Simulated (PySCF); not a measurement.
# Data sheet of C6H6O (SMILES C=C=C1C=CCO1)

```json
[
 {"quantity": "dipole moment", "value": "2.21 D", "level": "HF/def2-TZVP, PySCF", "conditions": "[1]"},
 {"quantity": "dipole moment", "value": "1.82 D", "level": "PBE/def2-TZVP, PySCF", "conditions": "[1]"},
 {"quantity": "highest occupied level", "value": "-8.23 eV", "level": "HF/def2-TZVP, PySCF", "conditions": "[1]"},
 {"quantity": "highest occupied level", "value": "-4.85 eV", "level": "PBE/def2-TZVP, PySCF", "conditions": "[1]"},
 {"quantity": "mean static polarisability", "value": "81.8 bohr³", "level": "HF/def2-TZVP, PySCF", "conditions": "[1]"},
 {"quantity": "mean static polarisability", "value": "85.3 bohr³", "level": "PBE/def2-TZVP, PySCF", "conditions": "[1]"},
 {"quantity": "orbital gap", "value": "11.20 eV", "level": "HF/def2-TZVP, PySCF", "conditions": "[1]"},
 {"quantity": "orbital gap", "value": "3.24 eV", "level": "PBE/def2-TZVP, PySCF", "conditions": "[1]"}
]
```

[1] gas phase, geometry PBE-D3(BJ)/def2-SVP.

Levels differ between rows, so values are not all on one footing.
